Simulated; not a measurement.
Crystals of one space group, with the same sites and like axis ratios (P-6m2), relaxed and computed with DFT-PBE with PAW potentials.

```json
[
 {"crystal": "FeSi", "a (Å)": "2.736", "V (Å³/atom)": "11.36", "ΔH_f (eV/atom)": "-0.33", "B₀ by P(V) fit (GPa)": "179", "spin order and moments (μB)": "ferromagnetic; net 0.36 per atom; largest site about 0.8"},
 {"crystal": "CoSi", "a (Å)": "(withheld)", "V (Å³/atom)": "(withheld)", "ΔH_f (eV/atom)": "(withheld)", "B₀ by P(V) fit (GPa)": "(withheld)", "spin order and moments (μB)": "moments vanished"},
 {"crystal": "ZrSi", "a (Å)": "3.162", "V (Å³/atom)": "18.75", "ΔH_f (eV/atom)": "-0.40", "B₀ by P(V) fit (GPa)": "102", "spin order and moments (μB)": "not spin-polarised"},
 {"crystal": "NbSi", "a (Å)": "3.039", "V (Å³/atom)": "16.21", "ΔH_f (eV/atom)": "-0.33", "B₀ by P(V) fit (GPa)": "160", "spin order and moments (μB)": "not spin-polarised"},
 {"crystal": "TaSi", "a (Å)": "3.046", "V (Å³/atom)": "16.09", "ΔH_f (eV/atom)": "-0.28", "B₀ by P(V) fit (GPa)": "176", "spin order and moments (μB)": "not spin-polarised"}
]
```

Question: Fill in the missing entries.

Answer: 
- CoSi, a (Å): 2.737
- CoSi, V (Å³/atom): 11.31
- CoSi, ΔH_f (eV/atom): -0.37
- CoSi, B₀ by P(V) fit (GPa): 189

Spin orders computed, not proven ground states: FeSi, P-6m2 (Fe on 1a, Si on 1f) ferromagnetic. Constructed cells (a structure type filled with these elements, in neither database checked): FeSi, P-6m2 (Fe on 1a, Si on 1f); CoSi, P-6m2 (Co on 1a, Si on 1f); ZrSi, P-6m2 (Zr on 1a, Si on 1f); NbSi, P-6m2 (Nb on 1a, Si on 1f); TaSi, P-6m2 (Ta on 1a, Si on 1f). Began spin-polarised and lost the moments: CoSi, P-6m2 (Co on 1a, Si on 1f). All cells were relaxed under the symmetry of their starts (and spin orders); stability against distortions was not tested throughout. Rows with no word on spin ran without spin polarisation. Spin–orbit coupling is left out wherever it is not named.

Potentials: the later of the program's two PAW sets.

Formation energies count from the lowest solids of the elements computed at the same level, not from gases.
